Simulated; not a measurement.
Question: Ge₂Mo (MoSi2 or CaC2 type, space group No. 139) is relaxed with DFT-LDA with PAW potentials. What lattice parameters of the conventional cell result?

Answer: a = 3.276 Å, c = 8.127 Å.

Question: Give the free coordinates with the occupied sites.

Answer: In one choice of origin and axes:

| atom | site | symmetry | x | y | z |
|---|---|---|---|---|---|
| Ge | 4e | 4mm | 0.0000 | 0.0000 | 0.3379 |
| Mo | 2a | 4/mmm | 0.0000 | 0.0000 | 0.0000 |

Question: Is it a metal or does it have a gap at this level?

Answer: No gap at this level.

Space group I4/mmm (MoSi2 or CaC2 type). The workflow started from a Materials Project entry (that database holds measured and hypothetical structures alike); the Crystallography Open Database copy checked does not list it. COD files the formula under space group No. 62, so this cell is another polymorph or a model. Its standing as an ambient phase is unchecked. The cell was relaxed with LDA under the symmetry of its start; of distortions, only those at the zone centre were tested. The run is not spin-polarised. Scalar-relativistic: spin–orbit coupling is off unless named, which matters more the heavier the elements.

Potentials: the later of the program's two PAW sets.
